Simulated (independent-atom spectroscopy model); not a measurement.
## X-ray reflectivity of V / GaAs

Calculated: specular X-ray reflectivity by Parratt recursion with Névot-Croce roughness and Henke factors; no beam divergence or background; θ is the grazing angle of incidence, not 2θ. Photon energy 17479.3 eV; layers from the top.

```
layer  density (g/cm³)  thickness (nm)  roughness of its top (nm)
    V             5.62            15.9                       0.65
 GaAs             5.32       substrate                       0.83
```

(θ (°), log₁₀ R): (0.080, -0.01), (0.110, -0.02), (0.140, -0.06), (0.170, -0.80), (0.200, -1.49), (0.230, -1.70), (0.260, -2.05), (0.290, -2.41), (0.320, -2.54), (0.350, -2.70), (0.380, -2.97), (0.410, -3.21), (0.440, -3.30), (0.470, -3.43), (0.500, -3.67), (0.530, -3.87), (0.560, -3.96), (0.590, -4.08), (0.620, -4.28), (0.650, -4.48), (0.680, -4.58), (0.710, -4.69), (0.740, -4.87), (0.770, -5.07), (0.800, -5.19), (0.830, -5.30), (0.860, -5.47), (0.890, -5.66), (0.920, -5.80), (0.950, -5.92), (0.980, -6.09), (1.010, -6.27), (1.040, -6.43), (1.070, -6.57), (1.100, -6.73), (1.130, -6.91), (1.160, -7.09), (1.190, -7.24), (1.220, -7.40), (1.250, -7.58), (1.280, -7.77), (1.310, -7.94), (1.340, -8.11), (1.370, -8.29), (1.400, -8.49), (1.430, -8.67), (1.460, -8.85)

The reflectivity stays below one half from 0.17° on. Away from its ends the grid shows no minima deeper than 0.02 in log₁₀ R, and log₁₀ R is -8.8 at 1.46°.
